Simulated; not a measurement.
K3Sb:
```
K3Sb
1.0
    0.00000     4.22649     4.22649
    4.22649     0.00000     4.22649
    4.22649     4.22649     0.00000
K Sb
3 1
Direct
  0.50000   0.50000   0.50000
  0.75000   0.75000   0.75000
  0.25000   0.25000   0.25000
  0.00000   0.00000   0.00000
```

Relaxed with r²SCAN.

Map the valence electron density (e/Å³), cut off at 1 on the plane through (0.500, 0.500, 0.500) spanned by u = [1, 0, 0] and v = [-1, 1, 1] in lattice vectors, from r²SCAN in a plane-wave PAW code.

x is the fraction of u, y of v (the angle between them is 90°; rows are the nearest grid lines); atoms in the plane: K at (0.00, 0.00), K at (0.50, 0.25), K at (0.50, 0.75), Sb at (0.00, 0.50).
```
|@@@@@=.                 .=@@@@@|
|@@@@#:                   :#@@@@|
|@@@%-.                   .-%@@@|
|-::.        .::-::.        .::-|
|          .-%@@@@@%-.          |
|         .-@@@@@@@@@-.         |
|         .=@@@@@@@@@=.         |
|          :*@@@@@@@*:          |
|:::...     .-+%@%+-.     ...:::|
|@%*=-:..               ..:-=*%@|
|@@@%+-:.               .:-+%@@@|
|@@@@@+:..             ..:+@@@@@|
|@@@@@+:..             ..:+@@@@@|
|@@@%+-:.               .:-+%@@@|
|@%*=-:..               ..:-=*%@|
|:::...     .-+%@%+-.     ...:::|
|          :*@@@@@@@*:          |
|         .=@@@@@@@@@=.         |
|         .-@@@@@@@@@-.         |
|          .-%@@@@@%-.          |
|-::.        .::-::.        .::-|
|@@@%-.                   .-%@@@|
|@@@@#:                   :#@@@@|
|@@@@@=.                 .=@@@@@|
```
Scale: ten equal steps from 0.018 (start of ' ') to 1.00 (end of '@'), in the order ' .:-=+*#%@'; x runs from 0.000 to 1.00, y from 0.000 (bottom) to 1.00 (top).

The density is the valence pseudo-density with augmentation charge, so density and ELF within about 1 Å of a nucleus are not all-electron values.

Space group Fm-3m. The workflow started from a Materials Project entry (that database holds measured and hypothetical structures alike); the Crystallography Open Database files this formula in space group No. 225, but the cells were not matched. Whether it is the stable phase at ambient conditions was not checked. The cell was relaxed with r²SCAN under the symmetry of its start; whether a distortion lowers the energy is not shown. Scalar-relativistic: spin–orbit coupling is off unless named, which matters more the heavier the elements.

Potentials: the later of the program's two PAW sets.
